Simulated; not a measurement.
A starting guess for MoW:

```
CELL_PARAMETERS angstrom
      3.15584     0.00000     0.00000
      0.00000     3.15584     0.00000
      0.00000     0.00000     3.15584
ATOMIC_POSITIONS crystal
  Mo 0.00000 0.00000 0.00000
  W  0.50000 0.50000 0.50000
```

Task: What pressure does PBE in a plane-wave PAW code find here?

Result: 4.6 GPa.

Task: Cell and atoms are relaxed under the start's symmetry. What changes?

Result: The volume grows by 1.6 % and the energy changes by -3 meV/atom; space group Pm-3m. Structure at the end of this first relaxation, on a coarse k-mesh:
```
CELL_PARAMETERS angstrom
      3.17237     0.00000     0.00000
      0.00000     3.17237     0.00000
      0.00000     0.00000     3.17237
ATOMIC_POSITIONS crystal
  Mo 0.00000 0.00000 0.00000
  W  0.50000 0.50000 0.50000
```

The start of the workflow was typed in or built on a structure type; neither database checked (COD, Materials Project) lists it. Its standing as an ambient phase is unchecked. The PBE relaxation kept the symmetry of its start; its stability against distortions is not shown here. No spin polarisation was allowed. Scalar-relativistic: spin–orbit coupling is off unless named, which matters more the heavier the elements.

Potentials: the later of the program's two PAW sets.
